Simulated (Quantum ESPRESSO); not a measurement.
CaZrF6, space group I4/mmm (No. 139):

```yaml
crystal:
  lattice:
    - [0.00000, 4.24701, 4.31103]
    - [4.24701, 0.00000, 4.31103]
    - [4.24701, 4.24701, 0.00000]
  atoms:
    - { symbol: Ca, position: [0.50000, 0.50000, 0.50000] }
    - { symbol: Zr, position: [0.00000, 0.00000, 0.00000] }
    - { symbol: F, position: [0.76281, 0.23719, 0.23719] }
    - { symbol: F, position: [0.23719, 0.76281, 0.76281] }
    - { symbol: F, position: [0.23719, 0.76281, 0.23719] }
    - { symbol: F, position: [0.76281, 0.23719, 0.76281] }
    - { symbol: F, position: [0.23498, 0.23498, 0.76502] }
    - { symbol: F, position: [0.76502, 0.76502, 0.23498] }
```
The cell was made here from a computed Materials Project entry: strained by +1 % along the cube axis and by -0.5 % across it, atoms relaxed (PBE without dispersion, pw.x of a modified build of Quantum ESPRESSO, symmetry kept). The parent is CaZrF6 in Fm-3m; whether this form has been observed was not checked. Stability against distortions was not tested. The run has no spin polarisation.

```csv
site,Wyckoff letter,site symmetry
Ca,b,4/mmm
Zr,a,4/mmm
F1,h,m2m
F2,e,4mm
```

Cores are frozen. Against all-electron runs on small test molecules, this scheme's |Vzz| missed by −6 to +4 % (−29 % in KF) on F. Ca, Zr had no test against all-electron runs.

Q: Where does symmetry force the field gradient to vanish or to be axial, and what does a PBE PAW density (pw.x of Quantum ESPRESSO, JTH datasets) with the all-electron reconstruction of Petrilli and co-workers give?

A: 
```json
[
 {"site": "Ca", "by symmetry": "axial, η = 0 (an axis of order 3 or more)", "Vzz (a.u.)": "0.105", "η_Q": "0.00"},
 {"site": "Zr", "by symmetry": "axial, η = 0 (an axis of order 3 or more)", "Vzz (a.u.)": "0.084", "η_Q": "0.00"},
 {"site": "F1", "by symmetry": "η is free", "Vzz (a.u.)": "0.420", "η_Q": "0.00"},
 {"site": "F2", "by symmetry": "axial, η = 0 (an axis of order 3 or more)", "Vzz (a.u.)": "0.453", "η_Q": "0.00"}
]
```
